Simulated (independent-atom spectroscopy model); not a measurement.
Calculated for a thin film: kinematic factor at the mean atomic weight, Rutherford cross section in the laboratory frame with L'Ecuyer screening, area = atoms × cross section. Energy loss, isotope splitting and nuclear resonances are left out, resolution is ideal, and atoms about as light as the ion give no peak. Conditions: 2 MeV ⁴He ions, scattering angle 170°.

Question: Which composition gives this spectrum?

| energy (keV) | relative intensity |
| --- | --- |
| 1525 | 60.6 |
| 1617 | 42.2 |
| 1830 | 100.0 |

In this model the signal per atom, relative to the largest, is 0.152 for the peak at 1525, 0.211 for the peak at 1617, 1.00 for the peak at 1830.

A. HfNiAs
B. Hf₂Ni₂As
C. Hf₄Ni₃As₈
D. HfNi₄As₂

Answer: D. Assignments: 1525 Ni, 1617 As, 1830 Hf. Intensity over signal per atom gives Ni 60.6/0.152 ≈ 400, As 42.2/0.211 ≈ 200, Hf 100.0/1.00 ≈ 100, in the ratio 4 : 2 : 1.
